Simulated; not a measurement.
A starting guess for MoW:

```yaml
crystal:
  lattice:
    - [0.00000, 2.54586, 2.54586]
    - [2.54586, 0.00000, 2.54586]
    - [2.54586, 2.54586, 0.00000]
  atoms:
    - { symbol: Mo, position: [0.00000, 0.00000, 0.00000] }
    - { symbol: W, position: [0.50000, 0.50000, 0.50000] }
```

Problem. What pressure does PBE (plane waves, PAW) find here?

Solution. 20.1 GPa.

Problem. Cell and atoms are relaxed under the start's symmetry. What changes?

Solution. The volume grows by 8.8 % and the energy changes by -85 meV/atom; space group Fm-3m. Structure at the end of this first relaxation, on an 11×11×11 k-mesh:
```yaml
crystal:
  lattice:
    - [0.00000, 2.61860, 2.61860]
    - [2.61860, 0.00000, 2.61860]
    - [2.61860, 2.61860, 0.00000]
  atoms:
    - { symbol: Mo, position: [0.00000, 0.00000, 0.00000] }
    - { symbol: W, position: [0.50000, 0.50000, 0.50000] }
```

The start of the workflow was typed in or built on a structure type; neither database checked (COD, Materials Project) lists it. This rocksalt arrangement is hypothetical: real Mo–W alloys are bcc solid solutions. The cell was relaxed with PBE under the symmetry of its start; whether a distortion lowers the energy is not shown. No spin polarisation was allowed. Its formation energy is positive at this level, so the cell is unstable against separation into the elements. Scalar-relativistic: spin–orbit coupling is off unless named, which matters more the heavier the elements.

Potentials: the later of the program's two PAW sets.
